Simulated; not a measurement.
According to DFT-PBE with PAW potentials, ZrPbO$_{3}$ in the cubic perovskite structure (Pm-3m) relaxes to a = 4.186 Å. Zr has 6 nearest neighbours from 2.09 Å (octahedral); O has 2 nearest neighbours from 2.09 Å (linear). Against the elements it lies at -2405 meV/atom, with no fitted shifts.

The Kohn–Sham gap is 2.33 eV (indirect). The valence maximum lies at M and the conduction minimum at X (3 equivalent valleys). Electrons at the band edge weigh 0.20, 0.35, 0.35 mₑ (principal values).

The bulk modulus is 156 GPa.

The cell is a constructed one: a structure type filled with these elements; the Crystallography Open Database copy checked does not list it. COD files the formula under space group No. 38, 55. Whether it is the stable phase at ambient conditions was not checked. Symmetry was held in the PBE relaxation; its stability against distortions is not shown here. The run is not spin-polarised. The references are the lowest solids computed at this level, not always the standard phases (solids in place of the gases). Spin–orbit coupling is left out wherever it is not named.

Potentials: the later of the program's two PAW sets.
